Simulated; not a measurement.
IrF$_{6}$ in space group Pnma (No. 62; Pearson symbol oP28) at seven volumes, plane-wave PAW r²SCAN+D4, ferromagnetic order, shape and atoms relaxed at each. One row is withheld.

```json
[
 {"V (Å³/atom)": "12.644", "P (GPa)": "1.61", "gap on the k-mesh (eV)": "1.22"},
 {"V (Å³/atom)": "13.061", "P (GPa)": "0.90", "gap on the k-mesh (eV)": "1.25"},
 {"V (Å³/atom)": "13.478", "P (GPa)": "0.42", "gap on the k-mesh (eV)": "1.28"},
 {"V (Å³/atom)": "13.895", "P (GPa)": "0.00", "gap on the k-mesh (eV)": "1.31"},
 {"V (Å³/atom)": "14.312", "P (GPa)": "-0.27", "gap on the k-mesh (eV)": "1.34"},
 {"V (Å³/atom)": "14.729", "P (GPa)": "?", "gap on the k-mesh (eV)": "?"},
 {"V (Å³/atom)": "15.146", "P (GPa)": "-0.65", "gap on the k-mesh (eV)": "1.38"}
]
```

Q: Fit the shown pressures and predict the withheld one.

A: P = (3/2)B₀(x^(7/2) − x^(5/2))[1 + (3/4)(B′ − 4)(x − 1)] with x = (V₀/V)^(2/3). Least squares on the six rows gives V₀ = 13.908 Å³/atom, B₀ = 11.2 GPa, B′ = 8.83. At V = 14.729, x = 0.9625 and P = -0.49 GPa. The run itself gave -0.44 GPa. The computed pressures scatter by a few hundredths of a GPa about a smooth curve (their steps at large volume are uneven), so a miss of this size is no sign of a failing equation of state, and the digits of B′ are loose.

Q: Do the same for the gap.

A: A parabola in y = ln(V/V₀) gives E_g = 1.31 + (0.9)y + (-1)y² eV; at y = 0.0574 that is 1.36 eV. The run gave 1.36 eV.

The first step of the workflow began from a Materials Project structure, measured or hypothetical; the Crystallography Open Database files this formula in space group No. 62, but the cells were not matched. Whether it is the stable phase at ambient conditions was not checked. The r²SCAN+D4 relaxation kept the symmetry of its start; whether a distortion lowers the energy is not shown. The ferromagnetic order used here is not the ground state: on coarser meshes near zero pressure, all three antiferromagnetic orders tried came out lower in energy, with wider gaps (1.43 to 1.48 eV, against 1.32 eV for the ferromagnetic order). No Hubbard U is applied. Spin–orbit coupling is left out wherever it is not named.

Potentials: the later of the program's two PAW sets.
